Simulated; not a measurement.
Input:

Relaxed MoP (WC type, space group P-6m2):

```
CELL_PARAMETERS angstrom
      3.24080     0.00000     0.00000
     -1.62040     2.80662     0.00000
      0.00000     0.00000     3.19537
ATOMIC_POSITIONS crystal
  Mo 0.00000 0.00000 0.00000
  P  0.66667 0.33333 0.50000
```

A phonon eigenvector at Γ is frozen into this cell: atom i moves by Q times the vector below, so Q is the largest atomic displacement, in Å. The cell is held.

| atom | x | y | z |
|---|---|---|---|
| Mo1 | 0.000 | 0.000 | 0.323 |
| P2 | 0.000 | 0.000 | -1.000 |

All values below come from PBE (plane waves to 420 eV, PAW, scalar-relativistic). k mesh 16×16×15 (Γ-centred), Fermi-Dirac smearing 0.05 eV. Energies are smeared free energies. With partly filled bands, energies and forces of such displacements shift with the k mesh and the smearing. MoP is run without spin polarisation. MoP was relaxed with its symmetry unable to fall. The zero of ΔE is the undisplaced structure.

The scan covers Q from -0.180 to 0.180 Å in 13 points.

Which space group does the distorted structure have?

P3m1 (No. 156), lowered from P-6m2.

Is the energy the same for equal positive and negative displacements?

Even: the same for both signs.

Is this a single well or a double well?

A single well with its minimum at or next to zero displacement.

What is the energy change at Q = 0.180 Å?

363 meV/cell.

What harmonic wavenumber does the curvature at Q = 0 give?

391 cm⁻¹.

(A displaced cell: forces are minus the slopes of the energy, force constants its curvatures, and phonons follow from these.)
